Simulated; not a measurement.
# Molecular dynamics of RaF2 in the fluorite structure

The computed numbers are results of PBEsol, scalar-relativistic (no spin polarisation) in a plane-wave PAW code at 600 eV, Γ-centred 4×4×4 mesh, 0.05 eV Gaussian smearing. The datasets are the program's generated set soft_2.

The start was a prototype's sites filled with these elements; the Crystallography Open Database holds the compound in this structure.

A 2×2×1 supercell of the relaxed crystal (12 atoms) starts from its ideal positions with Maxwell–Boltzmann velocities for 600 K; NVE (no thermostat), time step 3.0 fs.

```xyz
12
Lattice="0.000 6.329 6.329 6.329 0.000 6.329 3.165 3.165 0.000" Properties=species:S:1:pos:R:3 pbc="T T T"
Ra    0.000    0.000    0.000
F     1.582    1.582    1.582
F     4.747    4.747    4.747
Ra    3.165    0.000    3.165
F     4.747    1.582    4.747
F     7.911    4.747    7.911
Ra    0.000    3.165    3.165
F     1.582    4.747    4.747
F     4.747    7.911    7.911
Ra    3.165    3.165    6.329
F     4.747    4.747    7.911
F     7.911    7.911   11.076
```

How do temperature, potential energy and pressure develop over the first steps?

Kinetic energy flows into the lattice: the temperature goes from 600 K to a minimum of 234 K at 48 fs and stands at 257 K after 90 fs, with the potential energy 41 meV/atom over the start. All atoms start at the bottom of their wells, so equipartition hands about half of the kinetic energy to the potential: the mean over the second half of the steps is 245 K against 300 K for an even split. The run is far too short for thermal averages. The temperature counts 3N − 3 degrees of freedom, and the pressure holds the kinetic part.

| t (fs) | T (K) | E_pot − E_pot(0) (meV/atom) | P (GPa) | rms shift (Å) | drift of the conserved energy (meV/atom) |
| --- | --- | --- | --- | --- | --- |
| 0.0 | 600 | 0.0 | 0.42 | 0.000 | 0.00 |
| 9.0 | 563 | 4.4 | 0.48 | 0.059 | 0.02 |
| 18.0 | 468 | 15.7 | 0.63 | 0.113 | 0.05 |
| 27.0 | 356 | 29.0 | 0.79 | 0.156 | 0.09 |
| 36.0 | 272 | 39.0 | 0.90 | 0.186 | 0.11 |
| 45.0 | 237 | 43.2 | 0.92 | 0.203 | 0.09 |
| 54.0 | 236 | 43.2 | 0.91 | 0.210 | 0.07 |
| 63.0 | 244 | 42.2 | 0.90 | 0.208 | 0.06 |
| 72.0 | 247 | 41.8 | 0.94 | 0.202 | 0.06 |
| 81.0 | 249 | 41.7 | 0.99 | 0.195 | 0.07 |
| 90.0 | 257 | 40.7 | 1.02 | 0.188 | 0.07 |

At t = 84.0 fs the atoms stand as follows. Give the forces (eV/Å).
```xyz
12
Lattice="0.000 6.329 6.329 6.329 0.000 6.329 3.165 3.165 0.000" Properties=species:S:1:pos:R:3 pbc="T T T"
Ra    0.078    0.110    0.013
F     1.790    1.460    1.468
F     4.769    4.818    4.598
Ra    3.230   -0.193    3.321
F     4.879    1.573    4.921
F     7.817    4.668    7.984
Ra   -0.116    3.100    3.083
F     1.435    4.717    4.779
F     4.847    7.828    8.176
Ra    3.117    3.335    6.229
F     4.750    4.746    7.791
F     7.923    7.881   11.062
```

```
atom     Fx     Fy     Fz
 Ra1  -0.03  -0.83   0.73
  F2  -0.24   0.22   0.20
  F3  -0.08  -0.08   0.18
 Ra4  -0.22   1.17  -0.88
  F5  -0.52   0.12  -0.02
  F6   0.07   0.12  -0.19
 Ra7   0.39   0.03   0.03
  F8   0.12   0.13  -0.18
  F9  -0.04  -0.11  -0.38
Ra10   0.04  -0.55   0.36
 F11   0.07   0.00   0.04
 F12   0.45  -0.21   0.10
```

Run time: 11 min on 8 threads of Arm Neoverse V1, with other jobs on the host, peak memory 3.1 GiB.

 Spin–orbit coupling, which matters for such heavy elements, is left out.
